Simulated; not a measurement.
Input:

Input:
```yaml
crystal:
  lattice:
    - [7.3580673686, 0.0, 0.0]
    - [-3.6790336843, 6.372273264, 0.0]
    - [0.0, 0.0, 3.3971877495]
  atoms:
    - { symbol: Mg, position: [0.3821355957, 0.3821355957, 0.0] }
    - { symbol: Mg, position: [0.0, 0.6178644043, 0.0] }
    - { symbol: Mg, position: [0.6178644043, 0.0, 0.0] }
    - { symbol: Ga, position: [0.7175117942, 0.7175117942, 0.5] }
    - { symbol: Ga, position: [0.0, 0.2824882058, 0.5] }
    - { symbol: Ga, position: [0.2824882058, 0.0, 0.5] }
    - { symbol: Au, position: [0.0, 0.0, 0.0] }
    - { symbol: Au, position: [0.6666666667, 0.3333333333, 0.5] }
    - { symbol: Au, position: [0.3333333333, 0.6666666667, 0.5] }
kpoints:
  mp_grid: { grid: [7, 7, 12] }
hamiltonian:
  xc: r2scan
  pseudopotentials: { kind: paw }
scf:
  occupations: { method: gaussian, width: 0.1 }
relax:
  f_tol: 0.01
  max_steps: 60
  cell: { stress_tol: 0.015 }
output: { eigenvalues: true }
```

Output (shortened):

```
Pseudopotential: Mg, paw, valence charge 10
Pseudopotential: Ga, paw, valence charge 13
Pseudopotential: Au, paw, valence charge 19
Functional definition: r2SCAN
Crystal: 9 atoms, lattice volume = 159.286 Å³
Basis set: ecut = 500 eV, 4027 PW (Γ), exchange–correlation on 216×216×100 points (64 copies of the dense FFT grid, shifted against one another)
Bands: 76, of which v1, the nominal top of the filled ones, is band 63 counted from 1 (62 counted from 0)
Symmetry: 12 space group operations
Space group: P-62m (ITA 189), of the structure as read, at distance tolerance 5.4e-5 Å
k-points: 56 of 588 (time reversal used)
SCF 1 converged in 9 iterations: F = -56644.564711 eV  dr2 = 7.00e-8
relax step   1: F+E_penalty+E_count = -56644.56471056 eV  Δ(F+E_penalty+E_count) = +0.000e0 eV  max|allowed force component| = 2.384e-2 eV/Å  Δτ_max = 0.0000 Å  P = -0.036 GPa  Ω = 159.286 Å³  (9 SCF iters, dr2 threshold 1.00e-7 eV, accepted)
Crystal: 9 atoms, lattice volume = 159.369 Å³
Basis set: ecut = 500 eV, 4039 PW (Γ), exchange–correlation on 216×216×100 points (64 copies of the dense FFT grid, shifted against one another)
SCF 2 converged in 8 iterations: F = -56644.565705 eV  dr2 = 4.65e-9
relax step   2: F+E_penalty+E_count = -56644.56570526 eV  Δ(F+E_penalty+E_count) = -9.947e-4 eV  max|allowed force component| = 7.379e-3 eV/Å  Δτ_max = 0.0075 Å  P = +0.001 GPa  Ω = 159.369 Å³  energy of the carried Pulay correction = -3.002e-5 eV  (8 SCF …
Crystal: 9 atoms, lattice volume = 159.596 Å³
Basis set: ecut = 500 eV, 4075 PW (Γ), exchange–correlation on 216×216×100 points (64 copies of the dense FFT grid, shifted against one another)
SCF 3 converged in 8 iterations: F = -56644.565916 eV  dr2 = 3.64e-9
relax step   3: F+E_penalty+E_count = -56644.56591585 eV  Δ(F+E_penalty+E_count) = -2.106e-4 eV  max|allowed force component| = 1.382e-3 eV/Å  Δτ_max = 0.0072 Å  P = -0.031 GPa  Ω = 159.596 Å³  energy of the carried Pulay correction = -1.117e-4 eV  (8 SCF …
Crystal: 9 atoms, lattice volume = 159.481 Å³
Basis set: ecut = 500 eV, 4063 PW (Γ), exchange–correlation on 216×216×100 points (64 copies of the dense FFT grid, shifted against one another)
SCF 4 converged in 7 iterations: F = -56644.565972 eV  dr2 = 7.50e-10
relax step   4: F+E_penalty+E_count = -56644.56597169 eV  Δ(F+E_penalty+E_count) = -5.584e-5 eV  max|allowed force component| = 1.060e-4 eV/Å  Δτ_max = 0.0012 Å  P = +0.019 GPa  Ω = 159.481 Å³  energy of the carried Pulay correction = -7.044e-5 eV  (7 SCF …
Crystal: 9 atoms, lattice volume = 159.516 Å³
SCF 5 converged in 6 iterations: F = -56644.565961 eV  dr2 = 4.09e-10
relax step   5: F+E_penalty+E_count = -56644.56596135 eV  Δ(F+E_penalty+E_count) = +1.034e-5 eV  max|allowed force component| = 3.706e-5 eV/Å  Δτ_max = 0.0000 Å  P = +0.000 GPa  Ω = 159.516 Å³  energy of the carried Pulay correction = -8.281e-5 eV  (6 SCF …
Crystal: 9 atoms, lattice volume = 159.516 Å³
SCF 6 converged in 9 iterations: F = -56644.566040 eV  dr2 = 1.02e-12
relax step   6: F+E_penalty+E_count = -56644.56604010 eV  Δ(F+E_penalty+E_count) = -7.875e-5 eV  max|allowed force component| = 6.343e-5 eV/Å  Δτ_max = 0.0000 Å  P = +0.000 GPa  Ω = 159.516 Å³  stress off target by 1.26e-3 GPa  SCF on the basis re-selected at …
SCF converged after 9 iterations
Free energy (F): -56644.566040 eV
Harris-Foulkes:  -56644.566040 eV  (|F-HF|=1.46e-11)
Internal energy: -56644.547469 eV  (E = F + TS)
E sigma→0 (E₀):  -56644.556754 eV
Entropy (-TS):   -0.018571 eV (-2.063 meV/atom)
Fermi energy:    12.842205 eV
--- Per-component energies (eV) ---
  E_band       = -2085.344234
  E_kinetic    = 2387.370008
  E_local      = -16163.186287  (includes V_loc(G=0)·N_el)
  E_nonlocal   = 1778.868110
  E_hartree    = 6786.365802
  E_xc         = -928.269089
  E_vxc        = -1229.244102  (∫ρ·V_xc dr)
  E_paw        = -36083.362010  (= ΣΔE_a)
  E_vpaw       = -2515.260597  (= ΣTr[D̂ρ^β])
  E_aug_tail   = 0.001935  (compensation charges beyond the density's cutoff)
  E_vtau       = 83.375125  (kinetic-family band-sum trace: ∫τ·v_τ [+ j·A + Jᵃ·Aᵃ] dr)
  E_ewald      = -14419.769131
  E_core_change = -2.566805  (= ΣΔE_core)
  E_smearing   = -0.018571  (= −TS)
  E_closure    = 0.000000  (closes the sum)
  Σ components = -56644.566040   (vs F -56644.566040, Δ=0.00e0)
--- Forces (eV/Å), atoms counted from 1 ---
  atom   1  Mg     0.00000221     0.00000382     0.00000000
  atom   2  Mg     0.00000221    -0.00000382     0.00000000
  atom   3  Mg    -0.00000441     0.00000000     0.00000000
  atom   4  Ga     0.00003172     0.00005493     0.00000000
  atom   5  Ga     0.00003172    -0.00005493     0.00000000
  atom   6  Ga    -0.00006343     0.00000000     0.00000000
  atom   7  Au     0.00000000     0.00000000     0.00000000
  atom   8  Au     0.00000000     0.00000000     0.00000000
  atom   9  Au     0.00000000     0.00000000     0.00000000
  max |Σ_I F_I| component: 3.35e-17 eV/Å
--- Stress (GPa, compression-positive) ---
        0.000102       0.000000       0.000000
        0.000000       0.000102       0.000000
        0.000000       0.000000       0.001257
  P = ⅓ Tr σ = 0.0005 GPa (0.005 kbar)
--- Band table (eV; the first three rows and the last of 56) ---
  k-point 0: bands = ["-96.0577", "-95.7924", "-95.7924", "-66.3056", "-66.3056", "-66.3056", "-46.8790", "-46.8790", "-46.8421", "-46.6347", "-46.6347", "-46.6343", "-46.6343", "-46.5343", "-46.5342", "-31.4180", "-31.4180", "-31.4179", "-31.4053", …
  k-point 1: bands = ["-96.0576", "-95.7924", "-95.7924", "-66.3056", "-66.3056", "-66.3056", "-46.8789", "-46.8789", "-46.8431", "-46.6347", "-46.6347", "-46.6342", "-46.6342", "-46.5352", "-46.5352", "-31.4180", "-31.4180", "-31.4179", "-31.4059", …
  k-point 2: bands = ["-96.0576", "-95.7924", "-95.7924", "-66.3055", "-66.3055", "-66.3055", "-46.8787", "-46.8787", "-46.8458", "-46.6345", "-46.6345", "-46.6340", "-46.6340", "-46.5379", "-46.5378", "-31.4178", "-31.4178", "-31.4177", "-31.4073", …
  k-point 55: bands = ["-96.0574", "-95.7922", "-95.7922", "-66.3053", "-66.3053", "-66.3053", "-46.8778", "-46.8778", "-46.8568", "-46.6337", "-46.6334", "-46.6333", "-46.6331", "-46.5486", "-46.5486", "-31.4175", "-31.4172", "-31.4171", "-31.4132", …
--- Relaxed structure (5 steps of the walk, 5 accepted, 1 SCFs on fresh bases) ---
  F+E_penalty+E_count = -56644.56604010 eV   max|allowed force component| = 6.343e-5 eV/Å   (the final SCF, on the basis selected at the relaxed cell)
  cell:  # Å, volume = 159.5157 Å³
    - [7.336625952594448, 0.0, 0.0]
    - [-3.668312976297224, 6.353704453011, 5.176440182877993e-19]
    - [0.0, 2.7596649495069567e-19, 3.4220012694093214]
  atoms:
    - { symbol: Mg, position: [0.3839753083649927, 0.3839753083649926, 0.0] }
    - { symbol: Mg, position: [-1.1102230246251565e-16, 0.6160246916350073, 0.0] }
    - { symbol: Mg, position: [0.6160246916350075, 0.0, 0.0] }
    - { symbol: Ga, position: [0.7192246948786153, 0.7192246948786152, 0.49999999999999994] }
    - { symbol: Ga, position: [5.5500292743229636e-17, 0.2807753051213846, 0.49999999999999994] }
    - { symbol: Ga, position: [0.2807753051213845, 0.0, 0.49999999999999994] }
    - { symbol: Au, position: [0.0, 0.0, 0.0] }
    - { symbol: Au, position: [0.6666666666666667, 0.33333333333333326, 0.49999999999999994] }
    - { symbol: Au, position: [0.3333333333333333, 0.6666666666666667, 0.49999999999999994] }
```

Cost: around 18 core-minutes (rough) on shared cores.

The workflow started from a Materials Project entry (that database holds measured and hypothetical structures alike); the Crystallography Open Database files this formula in space group No. 189, but the cells were not matched. Whether it is the stable phase at ambient conditions was not checked. The cell was relaxed with r²SCAN under the symmetry of its start; its stability against distortions is not shown here. Spin–orbit coupling is left out wherever it is not named.

Potentials: the later of the program's two PAW sets.

The program is a plane-wave DFT code.
